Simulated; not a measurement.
VO2 in space group C2/m (No. 12; Pearson symbol mS24), PBEsol (plane waves, PAW), all energies at zero smearing, with the estimated change up to a 700 eV cutoff added, with one set of potentials and settings (totals compare only within such a set). Cell of 12 atoms (4 V, 8 O): -16036.747 eV.

```json
[
 {"element": "V", "reference phase": "Im-3m, 1 atoms in the cell", "E (eV/atom)": "-2885.2974"},
 {"element": "O", "reference phase": "C2/m, 4 atoms in the cell, spin-polarised", "E (eV/atom)": "-558.3609"}
]
```

Formation energy per atom, worked out: (-16036.747 − 4×(-2885.2974) − 8×(-558.3609))/12 = -2.389 eV/atom (-231 kJ per mol of atoms), at 0 K, without zero-point energy or fitted corrections.

The first step of the workflow began from a Materials Project structure, measured or hypothetical; the Crystallography Open Database files this formula in space group No. 12, but the cells were not matched. Its standing as an ambient phase is unchecked. The PBEsol relaxation kept the symmetry of its start; whether a distortion lowers the energy is not shown. The final state is ferromagnetic, chosen from 2 collinear starts compared on coarse meshes (ties went to the first, and starts can fall back to one state), not a proven ground state. No Hubbard U is applied. The references are the lowest solids computed at this level, not always the standard phases (solids in place of the gases).

Potentials: the earlier of the program's two PAW sets. The files were generated under PBE; for other functionals the program regenerates the frozen cores, and for LDA and PBEsol the local potential too.
